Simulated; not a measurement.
Te2Pt:
```yaml
crystal:
  lattice:
    - [4.04768, 0.00000, 0.00000]
    - [-2.02384, 3.50539, 0.00000]
    - [0.00000, 0.00000, 5.49464]
  atoms:
    - { symbol: Te, position: [0.66667, 0.33333, 0.75151] }
    - { symbol: Te, position: [0.33333, 0.66667, 0.24849] }
    - { symbol: Pt, position: [0.00000, 0.00000, 0.00000] }
```

Relaxed with r²SCAN. Special points in fractions of this cell's reciprocal vectors: Γ (0.000, 0.000, 0.000); M (0.500, 0.000, 0.000); K (0.333, 0.333, 0.000); A (0.000, 0.000, 0.500); L (0.500, 0.000, 0.500); H (0.333, 0.333, 0.500).

### Question
List the band energies nearest the Fermi level at these points for r²SCAN in a plane-wave PAW code.

### Answer
In eV from the Fermi level; about four levels below and three above (degenerate sets whole), none deeper than 8.9 eV; points with the same levels are listed once.

```json
[
 {"k": "Γ", "below": "-4.04 -4.04 -2.94 -0.64 -0.64", "above": "1.08 1.20 1.20"},
 {"k": "M", "below": "-3.67 -3.55 -3.36 -3.06", "above": "0.23 2.28 3.82"},
 {"k": "K", "below": "-2.07 -2.07 -0.21 -0.21", "above": "2.83 6.93 8.22 8.22"},
 {"k": "A", "below": "-2.41 -1.67 -1.13 -1.13", "above": "2.10 2.10 4.35"},
 {"k": "L", "below": "-3.68 -3.48 -2.63 -1.06", "above": "0.67 1.39 3.90"},
 {"k": "H", "below": "-4.00 -3.80 -2.86 -2.86", "above": "2.06 2.06 5.74"}
]
```

Space group P-3m1. The r²SCAN relaxation kept the symmetry of its start. No spin polarisation was allowed. A crystal of weakly bound layers computed without a dispersion correction: the cell and the soft elastic constants depend strongly on that. Spin–orbit coupling is left out wherever it is not named.

Potentials: the earlier of the program's two PAW sets.
